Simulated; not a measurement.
Input file for the program:

Input:
```yaml
crystal:
  lattice:
    - [3.1722164754, 0.0, 0.0]
    - [-1.5861082377, 2.747220054, 0.0]
    - [0.0, 0.0, 6.8688364997]
  atoms:
    - { symbol: Mo, position: [0.0, 0.0, 0.0] }
    - { symbol: S, position: [0.3333333333, 0.6666666667, 0.2262866273] }
    - { symbol: S, position: [0.3333333333, 0.6666666667, 0.7737133727] }
kpoints:
  mp_grid: { grid: [10, 10, 4] }
  band_path:
    path:
      - [[0.0, 0.0, 0.0], [0.5, 0.0, 0.0], [0.3333333333, 0.3333333333, 0.0], [0.0, 0.0, 0.0], [0.0, 0.0, 0.5], [0.5, 0.0, 0.5], [0.3333333333, 0.3333333333, 0.5], [0.0, 0.0, 0.5]]  # Γ-M-K-Γ-A-L-H-A
      - [[0.5, 0.0, 0.5], [0.5, 0.0, 0.0]]  # L-M
      - [[0.3333333333, 0.3333333333, 0.5], [0.3333333333, 0.3333333333, 0.0]]  # H-K
      - [VBM, CBM]
    npoints: 12
hamiltonian:
  xc: r2scan
  dispersion: d4
  pseudopotentials: { kind: paw }
scf:
  n_extra_bands: 8
  convergence: { dr2_threshold: 0.0000000001 }
  occupations: { method: fixed }
checkpoint: { write: static.run }
output:
  forces: true
  stress: true
  eigenvalues: true
  cutoff_correction: 700 eV
  dos:
    e_range: [-15.0, 12.0]
    de: 0.05
    nscf_kmesh: { grid: [15, 15, 6] }
    projected: { site_lists: { cell: [Mo, S] } }
```

Output (shortened):

```
Pseudopotential: Mo, paw, valence charge 14
Pseudopotential: S, paw, valence charge 6
Functional definition: r2SCAN
Crystal: 3 atoms, lattice volume = 59.860 Å³
Basis set: ecut = 500 eV, 1531 PW (Γ), exchange–correlation on 96×96×216 points (64 copies of the dense FFT grid, shifted against one another)
Bands: 21, of which v1, the nominal top of the filled ones, is band 13 counted from 1 (12 counted from 0)
Symmetry: 12 space group operations
Space group: P-6m2 (ITA 187), of the structure as read, at distance tolerance 3.9e-5 Å
k-points: 42 of 400 (time reversal used)
SCF iter   1: F=—  HF=-6782.498610 eV  |F-HF|=—  |Δ(HF+E_count)|=         —  Δρ=9.09e-3  dr2=4.81e-2  dr2_τ=5.09e-2  ethr=1.77e-3  ⟨swp⟩=5.0  Hψ=3846  notcnv=0  defer=233
preconditioner: auto → none
SCF iter   2: F=—  HF=-6782.565828 eV  |F-HF|=—  |Δ(HF+E_count)|=   6.72e-2  Δρ=9.85e-3  dr2=1.59e-1  dr2_τ=1.07e-2  ethr=1.85e-4  ⟨swp⟩=2.3  Hψ=1743  notcnv=0  defer=248  recentre
SCF iter   3: F=—  HF=-6782.543091 eV  |F-HF|=—  |Δ(HF+E_count)|=   2.27e-2  Δρ=5.59e-3  dr2=1.22e-2  dr2_τ=4.78e-4  ethr=1.85e-4  ⟨swp⟩=2.2  Hψ=1127  notcnv=0  defer=246
SCF iter   4: F=—  HF=-6782.545590 eV  |F-HF|=—  |Δ(HF+E_count)|=   2.50e-3  Δρ=2.07e-3  dr2=6.99e-4  dr2_τ=7.97e-5  ethr=4.68e-5  ⟨swp⟩=2.7  Hψ=1254  notcnv=0  defer=252
SCF iter   5: F=—  HF=-6782.546603 eV  |F-HF|=—  |Δ(HF+E_count)|=   1.01e-3  Δρ=3.01e-4  dr2=1.46e-5  dr2_τ=2.93e-6  ethr=2.69e-6  ⟨swp⟩=2.2  Hψ=1331  notcnv=0  defer=252
SCF iter   6: F=—  HF=-6782.546628 eV  |F-HF|=—  |Δ(HF+E_count)|=   2.57e-5  Δρ=9.61e-5  dr2=2.28e-6  dr2_τ=1.88e-7  ethr=5.61e-8  ⟨swp⟩=2.8  Hψ=1261  notcnv=0  defer=202
SCF iter   7: F=—  HF=-6782.546634 eV  |F-HF|=—  |Δ(HF+E_count)|=   5.21e-6  Δρ=1.75e-5  dr2=1.40e-7  dr2_τ=2.26e-8  ethr=8.77e-9  ⟨swp⟩=2.0  Hψ=1319  notcnv=0  defer=174
SCF iter   8: F=—  HF=-6782.546634 eV  |F-HF|=—  |Δ(HF+E_count)|=   8.06e-8  Δρ=5.33e-6  dr2=1.26e-8  dr2_τ=1.14e-9  ethr=5.40e-10  ⟨swp⟩=2.0  Hψ=1127  notcnv=0  defer=174
SCF iter  11: F=-6782.546634 eV  HF=-6782.546634 eV  |F-HF|=4.55e-12  |Δ(HF+E_count)|=  2.56e-10  Δρ=7.62e-8  dr2=6.38e-12  dr2_τ=5.25e-13  ethr=1.00e-12  ⟨swp⟩=11.6  Hψ=5340  notcnv=0
SCF 1 converged in 11 iterations: F = -6782.546634 eV  dr2 = 6.38e-12
NSCF: frozen V_eff on 28 k-points
NSCF: frozen V_eff on 28 k-points
NSCF: frozen V_eff on 28 k-points
NSCF: frozen V_eff on 2 k-points
NSCF: frozen V_eff on 13 k-points
NSCF: frozen V_eff on 6 k-points
NSCF: frozen V_eff on 6 k-points
NSCF: frozen V_eff on 6 k-points
NSCF: frozen V_eff on 3 k-points
NSCF: frozen V_eff on 124 k-points
NSCF: frozen V_eff on 108 k-points
SCF converged after 11 iterations
Free energy (F): -6782.546634 eV
Harris-Foulkes:  -6782.546634 eV  (|F-HF|=4.55e-12)
Internal energy: -6782.546634 eV  (E = F + TS)
E sigma→0 (E₀):  -6782.546634 eV
Estimated correction to a cutoff of 700 eV: -0.003894 eV
Fermi energy:    8.809085 eV
--- Per-component energies (eV) ---
  E_band       = -219.731197
  E_kinetic    = 654.770500
  E_local      = -2496.203630  (includes V_loc(G=0)·N_el)
  E_nonlocal   = 198.448539
  E_hartree    = 998.785850
  E_xc         = -362.553338
  E_vxc        = -446.015338  (∫ρ·V_xc dr)
  E_paw        = -4435.840321  (= ΣΔE_a)
  E_vpaw       = -154.150255  (= ΣTr[D̂ρ^β])
  E_aug_tail   = 0.000009  (compensation charges beyond the density's cutoff)
  E_vtau       = 25.847209  (kinetic-family band-sum trace: ∫τ·v_τ [+ j·A + Jᵃ·Aᵃ] dr)
  E_ewald      = -1339.093953
  E_disp       = -0.419551  (pairwise vdW)
  E_core_change = -0.440737  (= ΣΔE_core)
  E_smearing   =  0.000000  (= −TS)
  E_closure    =  0.000000  (closes the sum)
  Σ components = -6782.546634   (vs F -6782.546634, Δ=0.00e0)
  [band-id]    e_kinetic+e_local+e_nonlocal+2·e_hartree+e_vxc+e_vpaw+e_augmentation_tail+e_vtau = -219.731267   (vs E_band -219.731197, Δ=-7.05e-5)
--- Forces (eV/Å), atoms counted from 1 ---
  atom   1  Mo     0.00000000     0.00000000     0.00000000
  atom   2  S      0.00000000     0.00000000     0.00345095
  atom   3  S      0.00000000     0.00000000    -0.00345095
  max |Σ_I F_I| component: 1.19e-16 eV/Å
--- Stress (GPa, compression-positive) ---
        0.023889       0.000000       0.000000
        0.000000       0.023889       0.000000
        0.000000       0.000000      -0.155010
  P = ⅓ Tr σ = -0.0357 GPa (-0.357 kbar)
--- Band table (eV; the first three rows and the last of 42) ---
  k-point 0: bands = ["-54.4308", "-27.8360", "-27.6119", "-27.6119", "-6.4750", "-4.9743", "2.2806", "5.5880", "5.5880", "6.7569", "6.7569", "7.1074", "8.0724", "11.3797", "11.3797", "11.5838", "11.5838", "15.0172", "16.4345", "18.3415", "19.6479"]
  k-point 1: bands = ["-54.4308", "-27.8360", "-27.6119", "-27.6119", "-6.4428", "-5.0326", "2.4729", "5.5908", "5.5908", "6.4379", "6.7513", "6.7513", "8.5416", "11.3564", "11.3564", "11.6160", "11.6160", "15.1407", "16.6916", "18.2030", "19.7098"]
  k-point 2: bands = ["-54.4308", "-27.8360", "-27.6119", "-27.6119", "-6.4082", "-5.0930", "2.6957", "5.5936", "5.5936", "5.9382", "6.7457", "6.7457", "8.8091", "11.3376", "11.3376", "11.6436", "11.6436", "15.2441", "17.0462", "18.0832", "19.7754"]
  k-point 41: bands = ["-54.3831", "-27.9389", "-27.8474", "-27.7409", "-4.2067", "-4.1748", "2.7603", "3.3542", "4.4409", "4.9021", "5.1574", "5.9791", "8.2606", "10.3271", "11.5035", "12.2218", "13.3996", "16.5754", "17.4843", "17.4865", "19.6319"]
```

Cost: roughly 70 core-seconds on shared cores.

The workflow started from a Materials Project entry (that database holds measured and hypothetical structures alike); the Crystallography Open Database copy checked does not list it. It is not the phase usual at ambient conditions (space group No. 160, 194). The cell keeps a stress of up to 0.2 GPa. The cell was relaxed with r²SCAN+D4 under the symmetry of its start; whether a distortion lowers the energy is not shown. No spin polarisation was allowed. Spin–orbit coupling is left out wherever it is not named.

Potentials: the later of the program's two PAW sets.

The program is a plane-wave DFT code.
